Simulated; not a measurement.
# What moves the field gradients of K2CO3?

Cell of run 1: an entry of the Crystallography Open Database (COD).

Space group C2/c (No. 15); a = 5.6750, b = 9.9200, c = 7.0180 Å, β = 96.80°.

```
site  Wyckoff  site symmetry       x       y       z
  K1       4e              2  0.5000  0.8320  0.7500
  K3       4a             -1  0.0000  0.0000  0.0000
   C       4e              2  0.5000  0.8330  0.2500
  O7       4e              2  0.5000  0.7020  0.2500
  O9       8f              1  0.6780  0.8950  0.2070
```

One atom of each set is listed; the run and its k-mesh use a cell of 12 atoms with edges of 5.71, 5.71, 7.02 Å.

Relaxed positions (PBE, cell held):

K1 (0.5000, 0.8346, 0.7500)
K3 (0.0000, 0.0000, 0.0000)
C (0.5000, 0.8329, 0.2500)
O7 (0.5000, 0.7019, 0.2500)
O9 (0.6830, 0.8982, 0.2027)

All runs are DFT with the program (plane waves and PAW, scalar-relativistic unless spin–orbit coupling is named, Γ-centred meshes, Fermi–Dirac smearing where given) in this cell.

Run 1: PBE, atoms as given; 420 eV, 5×5×4 k-points, smearing 0.02 eV.
Run 2: PBE, atoms relaxed; 420 eV, 5×5×4 k-points, smearing 0.02 eV.
Run 3: r2SCAN, at the relaxed atoms; 500 eV, 5×5×4 k-points, smearing 0.02 eV.

| run | K3 V_zz (η) | O7 V_zz (η) | O9 V_zz (η) |
| --- | --- | --- | --- |
| 1 | 1.35 (0.91) | 11.59 (0.98) | -11.39 (0.81) |
| 2 | 1.45 (0.56) | -11.88 (0.96) | -11.83 (0.97) |
| 3 | ? | ? | ? |

V_zz in 10²¹ V/m²; 3 of the 5 sets of like atoms are followed.

(1) Estimate the row of run 3.

Results:

(1) K3: 1.51 (0.55); O7: -12.36 (0.96); O9: -12.26 (0.98). It lies nearest to run 2, from whose tensors on these sites it differs by 0.48 at most (largest principal value of the difference, on O7). Taken one at a time, the positions of the atoms (as given or relaxed) move the tensors on these sites by up to 1.38 (largest principal value of the change, on O9), the functional (r2SCAN with its higher cutoff) by 0.48 (O7). On some sites the largest principal value moves to another axis from run to run, and the sign of V_zz can flip with it. On O7 η is near 1, so the change of sign is little more than a relabelling of axes.

The database entry as given showed forces above 3 eV/Å or a pressure above 30 GPa, though relaxing it moves no atom far. In runs 1, 3 the atoms aren't at the calculated equilibrium (largest force 3.3, 0.51 eV/Å). 

Time and hardware: 3 timed runs behind this (inputs of 12 atoms) took 26 to 94 s of wall time each, on one thread of Arm Neoverse V2. Launch command: `dft run input.yaml --threads 1 --pin off --max-ram 3072MiB --backend cpu --events-out ev --progress --plain --runs-dir out`. The hosts were shared with other jobs. The program was a development build.
